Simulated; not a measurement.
The guess for LiBH₄ was made by a generator: 4-connected net, bridging atoms on its edges, bridges bent (Pmc2_1, No. 26). Lengths were set from tabulated atomic sizes, so they are only a guess.

Space group Pmc2_1 (No. 26). a = 4.700 Å, b = 4.451 Å, c = 8.255 Å, α = 90.00°, β = 90.00°, γ = 90.00°
| atom | site | symmetry | x | y | z |
| --- | --- | --- | --- | --- | --- |
| Li | 2a | m.. | 0.0000 | 0.3554 | 0.7500 |
| Li | 2b | m.. | 0.5000 | 0.0000 | 0.0000 |
| B | 2b | m.. | 0.5000 | 0.6446 | 0.7500 |
| B | 2a | m.. | 0.0000 | 0.0000 | 0.0000 |
| H | 4c | 1 | 0.7024 | 0.5008 | 0.7320 |
| H | 2a | m.. | 0.0000 | 0.0953 | 0.5817 |
| H | 2a | m.. | 0.0000 | 0.1108 | 0.8893 |
| H | 2b | m.. | 0.5000 | 0.1977 | 0.3380 |
| H | 2b | m.. | 0.5000 | 0.8252 | 0.6179 |
| H | 4c | 1 | 0.2278 | 0.9835 | 0.0233 |

Level of theory: DFT PBE, scalar-relativistic, plane waves, PAW. Cutoff 420 eV, Gaussian smearing, Γ-centred meshes. Cell and atoms relax first on a coarse mesh and then on a converged one. In between, the cell is made exact in the group found at 0.06 Å. The steps can't lower the symmetry of their start. No spin polarisation.

A guess keeps its type if space group and coordination stay and the shape of the cell changes little (axis ratios within about 15 %, angles within 6°); the volume may change.

Task: Does this structure survive the relaxation?

Result: It doesn't keep its type. The symmetry stays Pmc2_1 (No. 26). The volume per atom grows by 37.1 %, from 7.2 to 9.9 Å³. The shortest distance goes from 0.80 Å (B–H) to 1.22 Å (B–H). Counting neighbours within 15 % of an atom's shortest distance, the start has B 1/3, H 1/2, Li 3 and the end B 4, H 1, Li 6. In detail, at the end around Li on its first site lie 6 H at 1.95–2.12 Å and 2 H at 2.29 Å; B on its first site has 4 H at 1.22–1.23 Å; H on a site of symmetry 1 has 1 B at 1.23 Å, 3 H at 1.98–2.01 Å and 2 Li at 2.02–2.12 Å; 7 more sites not described.

```cif
data_structure
_symmetry_space_group_name_H-M 'Pmc2_1'
_symmetry_Int_Tables_number 26
_cell_length_a 4.4718
_cell_length_b 4.5934
_cell_length_c 11.5276
_cell_angle_alpha 90.000
_cell_angle_beta 90.000
_cell_angle_gamma 90.000
_cell_volume 236.79
loop_
_atom_site_label
_atom_site_type_symbol
_atom_site_symmetry_multiplicity
_atom_site_Wyckoff_symbol
_atom_site_fract_x
_atom_site_fract_y
_atom_site_fract_z
_atom_site_occupancy
Li1 Li 2 a 0.00000 0.47929 0.89426 1
Li2 Li 2 b 0.50000 0.01480 0.84532 1
B1 B 2 b 0.50000 0.51562 0.78555 1
B2 B 2 a 0.00000 0.97846 0.95404 1
H1 H 4 c 0.72201 0.36803 0.76391 1
H2 H 2 a 0.00000 0.23223 0.51837 1
H3 H 2 a 0.00000 0.91004 0.85051 1
H4 H 2 b 0.50000 0.41589 0.38907 1
H5 H 2 b 0.50000 0.72629 0.72120 1
H6 H 4 c 0.22201 0.12604 0.97569 1
```

Energies over the elements count from the elements' standard structures at the same level (H₂ as a molecule), with no fitted energy shifts.

Task: At what energy does it end?

Result: −0.330 eV/atom. It lies below the elements, which doesn't yet make it stable against other compounds or structures.

The last run used a 6×6×2 mesh (in the run's order of axes) for its 24-atom cell and Gaussian smearing of 0.02 eV. No dispersion correction is applied, so the spacing and binding between layers, chains or molecules are poorly described. With hydrogen, zero-point motion can shift formation energies by some tens of meV/atom. A structure relaxed within its symmetry needn't be a true minimum.

In counts of neighbours, a slash parts the counts of unlike sites.

Wall times with 24 atoms in the input, where recorded: PBE single point, 24 s; PBE cell relaxation (3 runs), 1.8 to 9.7 min each. They ran on one thread of Arm Neoverse N1. Launch command: `dft run input.yaml --threads 1 --pin off --max-ram 2560MiB --backend cpu --events-out ev --progress --plain --runs-dir out`. This isn't a like-for-like benchmark. The hosts were shared with other jobs. The program was a development build.
